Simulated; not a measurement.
Input file for the program:

Input:
```yaml
crystal:
  lattice:
    - [3.4135819812, 0.0, 0.0]
    - [-1.7067909906, 2.9562487137, 0.0]
    - [0.0, 0.0, 19.5269326722]
  atoms:
    - { symbol: Ti, position: [0.0, 0.0, 0.5] }
    - { symbol: Ti, position: [0.0, 0.0, 0.8330392436] }
    - { symbol: Ti, position: [0.0, 0.0, 0.1669607564] }
    - { symbol: S, position: [0.3333333333, 0.6666666667, 0.5727315131] }
    - { symbol: S, position: [0.3333333333, 0.6666666667, 0.9057764297] }
    - { symbol: S, position: [0.3333333333, 0.6666666667, 0.2396623171] }
    - { symbol: S, position: [0.6666666667, 0.3333333333, 0.7603376829] }
    - { symbol: S, position: [0.6666666667, 0.3333333333, 0.0942235703] }
    - { symbol: S, position: [0.6666666667, 0.3333333333, 0.4272684869] }
kpoints:
  mp_grid: { grid: [14, 14, 3] }
basis: { xc_grid: 2 }
hamiltonian:
  xc: pbe
  pseudopotentials: { paw: { folder: ./paw }, kind: paw }
scf:
  occupations: { method: gaussian, width: 0.05 }
relax:
  f_tol: 0.01
  max_steps: 60
  cell: { stress_tol: 0.008 }
output: { eigenvalues: true }
```

Output (shortened):

```
Pseudopotential: Ti, paw, valence charge 12
Pseudopotential: S, paw, valence charge 6
Functional definition: PBE
Crystal: 9 atoms, lattice volume = 197.054 Å³
Basis set: ecut = 420 eV, 3857 PW (Γ), exchange–correlation on 48×48×270 points (8 copies of the dense FFT grid, shifted against one another)
Bands: 45, of which v1, the nominal top of the filled ones, is band 36 counted from 1 (35 counted from 0)
Symmetry: 12 space group operations
Space group: P-3m1 (ITA 164), of the structure as read, at distance tolerance 5.8e-5 Å
k-points: 64 of 588
SCF 1 converged in 13 iterations: F = -12923.105030 eV  dr2 = 2.13e-8
relax step   1: F+E_penalty+E_count = -12923.10503030 eV  Δ(F+E_penalty+E_count) = +0.000e0 eV  max|allowed force component| = 9.584e-3 eV/Å  Δτ_max = 0.0000 Å  P = +0.035 GPa  Ω = 197.054 Å³  (13 SCF iters, dr2 threshold 1.00e-7 eV, accepted)
Crystal: 9 atoms, lattice volume = 197.744 Å³
SCF 2 converged in 7 iterations: F = -12923.104996 eV  dr2 = 1.47e-9
relax step   2: F+E_penalty+E_count = -12923.10499596 eV  Δ(F+E_penalty+E_count) = +3.434e-5 eV  max|allowed force component| = 1.008e-2 eV/Å  Δτ_max = 0.0062 Å  P = +0.011 GPa  Ω = 197.744 Å³  energy of the carried Pulay correction = -1.063e-4 eV  (7 SCF …
Crystal: 9 atoms, lattice volume = 197.700 Å³
Basis set: ecut = 420 eV, 3869 PW (Γ), exchange–correlation on 48×48×270 points (8 copies of the dense FFT grid, shifted against one another)
SCF 3 converged in 5 iterations: F = -12923.105090 eV  dr2 = 8.08e-9
relax step   3: F+E_penalty+E_count = -12923.10508956 eV  Δ(F+E_penalty+E_count) = -9.360e-5 eV  max|allowed force component| = 1.208e-3 eV/Å  Δτ_max = 0.0012 Å  P = +0.007 GPa  Ω = 197.700 Å³  energy of the carried Pulay correction = -9.938e-5 eV  (5 SCF …
Crystal: 9 atoms, lattice volume = 198.192 Å³
Basis set: ecut = 420 eV, 3881 PW (Γ), exchange–correlation on 48×48×270 points (8 copies of the dense FFT grid, shifted against one another)
SCF 4 converged in 7 iterations: F = -12923.105088 eV  dr2 = 9.26e-10
relax step   4: F+E_penalty+E_count = -12923.10508800 eV  Δ(F+E_penalty+E_count) = +1.563e-6 eV  max|allowed force component| = 1.470e-3 eV/Å  Δτ_max = 0.0038 Å  P = +0.011 GPa  Ω = 198.192 Å³  energy of the carried Pulay correction = -1.745e-4 eV  (7 SCF …
Crystal: 9 atoms, lattice volume = 199.487 Å³
Basis set: ecut = 420 eV, 3893 PW (Γ), exchange–correlation on 48×48×270 points (8 copies of the dense FFT grid, shifted against one another)
SCF 5 converged in 8 iterations: F = -12923.104976 eV  dr2 = 2.23e-10
relax step   5: F+E_penalty+E_count = -12923.10497606 eV  Δ(F+E_penalty+E_count) = +1.119e-4 eV  max|allowed force component| = 1.131e-3 eV/Å  Δτ_max = 0.0102 Å  P = +0.006 GPa  Ω = 199.487 Å³  energy of the carried Pulay correction = -3.714e-4 eV  (8 SCF …
Crystal: 9 atoms, lattice volume = 199.630 Å³
Basis set: ecut = 420 eV, 3895 PW (Γ), exchange–correlation on 48×48×270 points (8 copies of the dense FFT grid, shifted against one another)
SCF 6 converged in 7 iterations: F = -12923.104956 eV  dr2 = 1.49e-10
relax step   6: F+E_penalty+E_count = -12923.10495560 eV  Δ(F+E_penalty+E_count) = +2.045e-5 eV  max|allowed force component| = 1.756e-4 eV/Å  Δτ_max = 0.0015 Å  P = +0.000 GPa  Ω = 199.630 Å³  energy of the carried Pulay correction = -3.931e-4 eV  (7 SCF …
Crystal: 9 atoms, lattice volume = 199.630 Å³
SCF 7 converged in 8 iterations: F = -12923.105345 eV  dr2 = 4.64e-13
relax step   7: F+E_penalty+E_count = -12923.10534547 eV  Δ(F+E_penalty+E_count) = -3.899e-4 eV  max|allowed force component| = 1.413e-4 eV/Å  Δτ_max = 0.0000 Å  P =  0.000 GPa  Ω = 199.630 Å³  stress off target by 5.16e-4 GPa  SCF on the basis re-selected at …
SCF converged after 8 iterations
Free energy (F): -12923.105345 eV
Harris-Foulkes:  -12923.105345 eV  (|F-HF|=1.82e-12)
Internal energy: -12923.103505 eV  (E = F + TS)
E sigma→0 (E₀):  -12923.104425 eV
Entropy (-TS):   -0.001840 eV (-0.204 meV/atom)
Fermi energy:    5.927882 eV
--- Per-component energies (eV) ---
  E_band       = -780.336551
  E_kinetic    = 1467.929008
  E_local      = -6357.957580  (includes V_loc(G=0)·N_el)
  E_nonlocal   = 383.192777
  E_hartree    = 2615.093855
  E_xc         = -882.002980
  E_vxc        = -932.507501  (∫ρ·V_xc dr)
  E_paw        = -6772.853306  (= ΣΔE_a)
  E_vpaw       = -571.180743  (= ΣTr[D̂ρ^β])
  E_aug_tail   = -0.000225  (compensation charges beyond the density's cutoff)
  E_ewald      = -3376.505055
  E_smearing   = -0.001840  (= −TS)
  E_closure    = 0.000000  (closes the sum)
  Σ components = -12923.105345   (vs F -12923.105345, Δ=0.00e0)
--- Forces (eV/Å), atoms counted from 1 ---
  atom   1  Ti     0.00000000     0.00000000     0.00000000
  atom   2  Ti     0.00000000     0.00000000    -0.00013179
  atom   3  Ti     0.00000000     0.00000000     0.00013179
  atom   4  S      0.00000000     0.00000000    -0.00001287
  atom   5  S      0.00000000     0.00000000     0.00010083
  atom   6  S      0.00000000     0.00000000    -0.00014133
  atom   7  S      0.00000000     0.00000000     0.00014133
  atom   8  S      0.00000000     0.00000000    -0.00010083
  atom   9  S      0.00000000     0.00000000     0.00001287
  max |Σ_I F_I| component: 1.85e-17 eV/Å
--- Stress (GPa, compression-positive) ---
       -0.000516       0.000000       0.000000
        0.000000      -0.000516       0.000000
        0.000000       0.000000       0.000124
  P = ⅓ Tr σ = -0.0003 GPa (-0.003 kbar)
--- Band table (eV; the first three rows and the last of 64) ---
  k-point 0: bands = ["-51.7782", "-51.7782", "-51.7781", "-28.0124", "-28.0124", "-28.0123", "-27.9624", "-27.9624", "-27.9624", "-27.9624", "-27.9623", "-27.9623", "-7.6474", "-7.6016", "-7.6014", "-6.4206", "-6.4202", "-6.3414", "1.1013", "1.4438", …
  k-point 1: bands = ["-51.7782", "-51.7782", "-51.7781", "-28.0124", "-28.0124", "-28.0123", "-27.9624", "-27.9624", "-27.9624", "-27.9624", "-27.9623", "-27.9623", "-7.6406", "-7.6228", "-7.5870", "-6.4445", "-6.3844", "-6.3534", "1.1489", "1.2780", …
  k-point 2: bands = ["-51.7776", "-51.7776", "-51.7775", "-28.0111", "-28.0111", "-28.0110", "-27.9687", "-27.9687", "-27.9686", "-27.9639", "-27.9639", "-27.9638", "-7.5884", "-7.5429", "-7.5427", "-6.4013", "-6.4009", "-6.3241", "1.1714", "1.5079", …
  k-point 63: bands = ["-51.7651", "-51.7651", "-51.7650", "-28.0587", "-28.0587", "-28.0586", "-28.0393", "-28.0393", "-28.0392", "-27.9844", "-27.9844", "-27.9843", "-5.9501", "-5.9472", "-5.9451", "-5.9310", "-5.9285", "-5.9249", "1.5411", "1.5508", …
--- Relaxed structure (6 steps of the walk, 6 accepted, 1 SCFs on fresh bases) ---
  F+E_penalty+E_count = -12923.10534547 eV   max|allowed force component| = 1.413e-4 eV/Å   (the final SCF, on the basis selected at the relaxed cell)
  cell:  # Å, volume = 199.6303 Å³
    - [3.415918142505077, 0.0, -5.414619798675422e-18]
    - [-1.7079590712525385, 2.9582718886575488, 2.707309899337711e-18]
    - [-3.0973598066538153e-17, 0.0, 19.755177395821416]
  atoms:
    - { symbol: Ti, position: [0.0, 0.0, 0.5] }
    - { symbol: Ti, position: [-1.548403486136661e-19, 0.0, 0.8332503886239608] }
    - { symbol: Ti, position: [1.5484034861366725e-19, 0.0, 0.16674961137603922] }
    - { symbol: S, position: [0.3333333333333333, 0.6666666666666666, 0.5718029185568572] }
    - { symbol: S, position: [0.3333333333333333, 0.6666666666666666, 0.9050532190718192] }
    - { symbol: S, position: [0.3333333333333333, 0.6666666666666666, 0.2385529018718634] }
    - { symbol: S, position: [0.6666666666666667, 0.3333333333333333, 0.7614470981281368] }
    - { symbol: S, position: [0.6666666666666667, 0.3333333333333333, 0.0949467809281811] }
    - { symbol: S, position: [0.6666666666666667, 0.3333333333333333, 0.42819708144314306] }
```

Cost: roughly 5 core-minutes on shared cores.

Symmetry was held in the PBE relaxation. The run is not spin-polarised. A crystal of weakly bound layers computed without a dispersion correction: the cell and the soft elastic constants depend strongly on that.

Potentials: the earlier of the program's two PAW sets.

The program is a plane-wave DFT code.
